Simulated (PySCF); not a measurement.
## What different calculations give for O2Zr (SMILES [O]=[Zr]=[O])

```
quantity                         value                    level  conditions
--------------------------  ----------  -----------------------  ----------
dipole moment                   9.48 D     HF/def2-TZVPD, PySCF         [1]
dipole moment                   7.36 D    PBE/def2-TZVPD, PySCF         [1]
dipole moment                   8.39 D  ωB97X/def2-TZVPD, PySCF         [1]
highest occupied level       -10.47 eV     HF/def2-TZVPD, PySCF         [1]
highest occupied level        -5.38 eV    PBE/def2-TZVPD, PySCF         [1]
highest occupied level        -9.16 eV  ωB97X/def2-TZVPD, PySCF         [1]
mean static polarisability  35.9 bohr³     HF/def2-TZVPD, PySCF         [1]
mean static polarisability  44.0 bohr³    PBE/def2-TZVPD, PySCF         [1]
mean static polarisability  40.4 bohr³  ωB97X/def2-TZVPD, PySCF         [1]
orbital gap                    9.23 eV     HF/def2-TZVPD, PySCF         [1]
orbital gap                    1.75 eV    PBE/def2-TZVPD, PySCF         [1]
orbital gap                    8.07 eV  ωB97X/def2-TZVPD, PySCF         [1]
```

[1] gas phase, geometry B3LYP-D3(BJ)/def2-TZVP.

Levels differ between rows, so values are not all on one footing.
